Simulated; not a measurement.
Ag:
```
CELL_PARAMETERS angstrom
     -2.59944     2.59944     1.36210
      2.59944    -2.59944     1.36210
      2.59944     2.59944    -1.36210
ATOMIC_POSITIONS crystal
  Ag 0.00000 0.00000 0.00000
  Ag 0.75000 0.25000 0.50000
```

Relaxed with PBEsol. Special points in fractions of this cell's reciprocal vectors: Γ (0.000, 0.000, 0.000); X (0.000, 0.000, 0.500); M (-0.500, 0.500, 0.500); Z (0.319, 0.319, -0.319); Z0 (-0.319, 0.681, 0.319); P (0.250, 0.250, 0.250); N (0.000, 0.500, 0.000).

Q: List the band energies nearest the Fermi level at these points for the unnamed program at the PBEsol with spin–orbit coupling level (PAW).

A: In eV from the Fermi level; about four levels below and three above (degenerate sets whole), none deeper than 8.9 eV; points with the same levels are listed once.

```csv
k,below,above
Γ,-2.75 -2.75 -2.16 -2.16,3.92 3.92 4.36 4.36
X,-2.59 -2.59 -2.59 -2.59,9.15 9.15 9.15 9.15
M,-0.88 -0.88 -0.88 -0.88,2.14 2.14 2.14 2.14
Z,-3.29 -3.29 -2.88 -2.88,3.10 3.10 3.37 3.37
P,-2.76 -2.76 -2.69 -2.69,2.32 2.32 2.32 2.32
N,-2.88 -2.88 -2.63 -2.63,0.49 0.49 2.83 2.83
```

Space group I4_1/amd (β-Sn type). The start of the workflow was typed in or built on a structure type; neither database checked (COD, Materials Project) lists it. It is not the phase usual at ambient conditions (space group No. 225). The PBEsol relaxation kept the symmetry of its start; of distortions, only those at the zone centre were tested. The run is not spin-polarised.

Potentials: the earlier of the program's two PAW sets. The files were generated under PBE; for other functionals the program regenerates the frozen cores, and for LDA and PBEsol the local potential too.
